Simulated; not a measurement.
## P started on a C site next to a C vacancy in 4H-SiC, 95 atoms, charge 0

Theory: DFT, PBEsol, PAW, plane waves.

Command:

```sh
dft run in.yaml --threads 4 --pin off --max-ram 38950MiB --runs-dir r --events-out ev --progress --plain --backend cuda --devices 0, --max-vram 37GiB
```

The input less its lattice and atoms (starting moments on atoms near the defect: 1 μB in all):

```yaml
crystal:
  symmetry: { detect: false }
kpoints:
  mp_grid: { grid: [1, 1, 1], shift: [0.25, 0.25, 0.25] }
hamiltonian:
  xc: pbesol
magnetization:
  spin_polarized: true
scf:
  occupations: { method: fermi_dirac, width: 0.01 }
relax:
  f_tol: 0.03
  max_steps: 80
  escape_saddle: false
  adjacent_minimum: "off"
output:
  forces: true
  eigenvalues: true
  populations: true
  write_density: true
  write_potential: true
  elf: true
  volumetric_format: npy
```

Start:

```xyz
95
Lattice="9.2342 0.0000 0.0000 0.0000 10.6627 0.0000 0.0000 0.0000 10.0759" Properties=species:S:1:pos:R:3 pbc="T T T"
Si    0.0034   10.6325    5.0389
Si    3.0965    0.0237    5.0447
Si    1.5270    2.6620    5.0006
Si    0.0076    5.2954    5.0501
Si    6.1794    0.0310    5.0599
Si    4.6315    2.6562    5.0181
Si    3.0530    5.3524    5.0710
Si    1.5636    7.9978    5.0148
Si    7.6945    2.6895    5.0737
Si    6.1481    5.3243    5.0403
Si    4.6496    8.0080    5.0288
Si    7.7051    8.0338    5.0631
Si    0.0082    1.7666    2.5265
Si    3.1125    1.7977    2.5390
Si    1.5476    4.4809    2.5478
Si    9.2318    7.1244    2.5418
Si    6.1227    1.7796    2.5135
Si    4.5797    4.4661    2.5215
Si    3.0436    7.1001    2.4933
Si    1.5573    9.8072    2.5159
Si    7.6881    4.4763    2.5179
Si    6.1610    7.0859    2.5282
Si    4.5784    9.7671    2.5291
Si    7.7055    9.7653    2.5155
Si    1.5169    0.9050    7.5580
Si    9.2277    3.5719    7.5611
Si    4.5958    0.8672    7.5735
Si    3.0587    3.5565    7.5585
Si    1.5421    6.2274    7.5550
Si    9.2269    8.8827    7.5669
Si    7.6483    0.9152    7.5550
Si    6.1466    3.5615    7.5318
Si    4.5975    6.1949    7.5549
Si    3.0872    8.8972    7.5911
Si    7.7125    6.2013    7.5930
Si    6.1517    8.8953    7.5690
Si    9.2093   10.6409   10.0627
Si    3.0958    0.0107   10.0650
Si    1.5221    2.6780    0.0112
Si    9.1883    5.3251    0.0158
Si    6.1454    0.0277   10.0744
Si    4.6227    2.6763    0.0318
Si    3.1003    5.3419   10.0498
Si    1.5410    7.9696   10.0713
Si    7.6930    2.6689    0.0188
Si    6.1532    5.3217    0.0132
Si    4.6047    7.9981   10.0472
Si    7.7020    7.9828   10.0382
C     0.0060   10.6606    1.8882
C     3.0699    0.0084    1.9090
C     1.5250    2.6621    1.8598
C     0.0040    5.3066    1.8582
C     6.1240    0.0072    1.8530
C     4.6117    2.6576    1.8876
C     3.0803    5.3064    1.8539
C     1.5626    7.9989    1.8849
C     7.6676    2.6760    1.9007
C     6.1729    5.3376    1.9247
C     4.6436    7.9994    1.8506
C     7.6940    7.9862    1.8802
C     0.0091   10.6512    6.9286
C     3.0913    0.0104    6.9118
C     1.5417    2.6401    6.9547
C     0.0014    5.3609    6.9202
C     6.0816    0.0243    6.9316
C     3.0857    5.3261    6.8704
C     1.5511    7.9955    6.9211
C     7.6763    2.7070    6.9530
C     6.1758    5.3341    6.9356
C     4.6104    8.0073    6.9371
C     7.6916    7.9914    6.8896
C     0.0000    1.7896    4.3800
C     3.0589    1.7517    4.3893
C     1.5550    4.4254    4.3736
C     0.0174    7.1200    4.4079
C     6.1482    1.7439    4.4087
C     3.0982    7.1045    4.4085
C     1.5719    9.7834    4.3953
C     7.6892    4.4691    4.4366
C     6.1457    7.0844    4.4458
C     4.6319    9.7472    4.3968
C     7.7397    9.7685    4.4208
C     1.5327    0.8689    9.4537
C     9.2303    3.5482    9.4520
C     4.5973    0.8981    9.4253
C     3.1172    3.6033    9.4486
C     1.5087    6.2416    9.4474
C     9.2026    8.9042    9.4243
C     7.7128    0.8705    9.4858
C     6.1381    3.5637    9.4584
C     4.5779    6.2302    9.4306
C     3.0712    8.8797    9.4506
C     7.6983    6.2111    9.4788
C     6.1670    8.8300    9.4632
P     4.6368    4.4799    4.4000
```

Steps:

| step | energy less the first (eV) | largest force component (eV/Å) |
| --- | --- | --- |
| start | 0.000 | 9.538 |
| 1 | -5.051 | 2.486 |
| 2 | -6.397 | 1.830 |
| 3 | -6.831 | 0.897 |
| 4 | -6.983 | 0.338 |
| 5 | -7.027 | 0.140 |
| 6 | -7.031 | 0.116 |
| 7 | -7.033 | 0.086 |
| 8 | -7.035 | 0.033 |
| 9 | -7.035 | 0.008 |

End:

```
Si C P
1.0
     9.23420    0.00000    0.00000
     0.00000   10.66274    0.00000
     0.00000    0.00000   10.07595
Si C P
48 46 1
Direct
  0.99977 0.00131 0.49905
  0.32908 0.99505 0.49807
  0.16766 0.24869 0.50145
  0.99999 0.49927 0.50131
  0.67059 0.99536 0.49827
  0.49962 0.20702 0.53245
  0.31374 0.51020 0.51001
  0.16366 0.75154 0.50023
  0.83222 0.24877 0.50150
  0.68606 0.51013 0.51005
  0.49996 0.75060 0.50054
  0.83612 0.75162 0.50018
  0.99965 0.16726 0.25064
  0.33337 0.16564 0.24967
  0.16623 0.41654 0.25051
  0.99978 0.66691 0.25003
  0.66620 0.16569 0.24979
  0.49983 0.41312 0.23257
  0.33292 0.66739 0.24988
  0.16621 0.91730 0.24748
  0.83341 0.41657 0.25055
  0.66665 0.66740 0.24993
  0.49975 0.91721 0.24823
  0.83316 0.91737 0.24753
  0.16654 0.08498 0.74864
  0.99981 0.33353 0.75072
  0.49939 0.08258 0.72972
  0.33943 0.33563 0.75056
  0.16326 0.58551 0.75386
  0.99972 0.83629 0.74998
  0.83283 0.08503 0.74859
  0.65969 0.33621 0.75040
  0.49988 0.58619 0.75097
  0.33176 0.83266 0.75002
  0.83648 0.58595 0.75373
  0.66771 0.83295 0.75002
  0.99976 0.00227 0.99875
  0.33413 0.00268 0.99460
  0.16657 0.25161 0.99992
  0.99987 0.50068 0.00156
  0.66538 0.00271 0.99461
  0.49987 0.25069 0.99415
  0.33173 0.50179 0.99868
  0.16608 0.75209 0.00022
  0.83313 0.25160 0.99986
  0.66799 0.50190 0.99860
  0.49980 0.75118 0.99992
  0.83353 0.75213 0.00030
  0.99976 0.00117 0.18596
  0.33401 0.00034 0.18365
  0.16678 0.25022 0.18805
  0.99985 0.50013 0.18849
  0.66550 0.00038 0.18362
  0.49985 0.24613 0.18186
  0.33228 0.50088 0.18671
  0.16635 0.75028 0.18711
  0.83286 0.25024 0.18802
  0.66750 0.50087 0.18676
  0.49983 0.75005 0.18763
  0.83330 0.75033 0.18717
  0.99957 0.00211 0.68630
  0.32839 0.99596 0.68510
  0.16749 0.25152 0.68790
  0.99980 0.50034 0.68863
  0.67083 0.99628 0.68529
  0.32962 0.50556 0.69318
  0.16442 0.75069 0.68771
  0.83166 0.25162 0.68793
  0.67018 0.50610 0.69321
  0.49974 0.75143 0.68732
  0.83503 0.75108 0.68752
  0.99978 0.16770 0.43841
  0.32970 0.16034 0.43701
  0.16381 0.41599 0.43875
  0.99988 0.66513 0.43808
  0.66985 0.16086 0.43708
  0.33128 0.66980 0.43809
  0.16333 0.91524 0.43520
  0.83610 0.41612 0.43879
  0.66842 0.66971 0.43812
  0.49990 0.91594 0.43674
  0.83605 0.91529 0.43519
  0.16627 0.08518 0.93660
  0.99993 0.33467 0.93855
  0.49975 0.08775 0.92463
  0.33204 0.33573 0.93949
  0.16484 0.58566 0.94010
  0.99981 0.83552 0.93797
  0.83332 0.08519 0.93658
  0.66769 0.33591 0.93948
  0.49982 0.58464 0.93855
  0.33332 0.83424 0.93757
  0.83491 0.58573 0.94002
  0.66632 0.83426 0.93763
  0.49980 0.40112 0.45298
```

The calculation finished and met its thresholds.

Time: 25 s of wall time on one NVIDIA H100 with 4 processor threads, on a host shared with other runs; peak host memory 1.4 GiB.

(1) How much energy did the relaxation gain, and which atom moved most?

The moment started at 1 μB and ended at 1.0 μB; no other spin state is shown. The one k point has no symmetry partners, which can distort the end along one axis.

Answers

(1) 7.04 eV in 9 steps, from a start with small random displacements; atom 6 (Si) moved 0.57 Å, the median atom 0.05 Å (drift of the whole cell removed).
